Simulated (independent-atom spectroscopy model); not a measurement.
# X-ray reflectivity of Si₃N₄ / CeO₂ / PbS / SrTiO₃

Simulated: specular X-ray reflectivity by Parratt recursion with Névot-Croce roughness and Henke factors; no beam divergence or background; θ is the grazing angle of incidence, not 2θ. Photon energy 10000 eV; layers from the top.

| layer | density (g/cm³) | thickness (nm) | roughness of its top (nm) |
| --- | --- | --- | --- |
| Si₃N₄ | 3.11 | 9.06 | 0.78 |
| CeO₂ | 6.28 | 47.8 | 0.97 |
| PbS | 6.56 | 31.7 | 0.94 |
| SrTiO₃ | 5.12 | substrate | 0.62 |

```
θ (°)  log₁₀ R
 0.06     0.00
 0.07     0.00
 0.08     0.00
 0.09    -0.01
  0.1    -0.01
 0.11    -0.01
 0.12    -0.01
 0.13    -0.01
 0.14    -0.01
 0.15    -0.01
 0.16    -0.02
 0.17    -0.02
 0.18    -0.02
 0.19    -0.03
  0.2    -0.03
 0.21    -0.04
 0.22    -0.06
 0.23    -0.08
 0.24    -0.12
 0.25    -0.19
 0.26    -0.33
 0.27    -0.61
 0.28    -1.08
 0.29    -1.55
  0.3    -2.05
 0.31    -2.27
 0.32    -2.23
 0.33    -2.06
 0.34    -1.90
 0.35    -1.94
 0.36    -1.91
 0.37    -1.83
 0.38    -1.84
 0.39    -1.84
  0.4    -1.85
 0.41    -1.94
 0.42    -1.95
 0.43    -1.92
 0.44    -1.99
 0.45    -2.10
 0.46    -2.13
 0.47    -2.17
 0.48    -2.26
 0.49    -2.30
  0.5    -2.35
 0.51    -2.50
 0.52    -2.66
 0.53    -2.67
 0.54    -2.72
 0.55    -2.91
 0.56    -3.08
 0.57    -3.16
 0.58    -3.37
 0.59    -3.65
  0.6    -3.65
 0.61    -3.75
 0.62    -4.34
 0.63    -4.70
 0.64    -4.19
 0.65    -4.30
```

The reflectivity stays below one half from 0.26° on. Away from its ends the grid shows 4 minima deeper than 0.02 in log₁₀ R, and log₁₀ R is -4.3 at 0.65°.
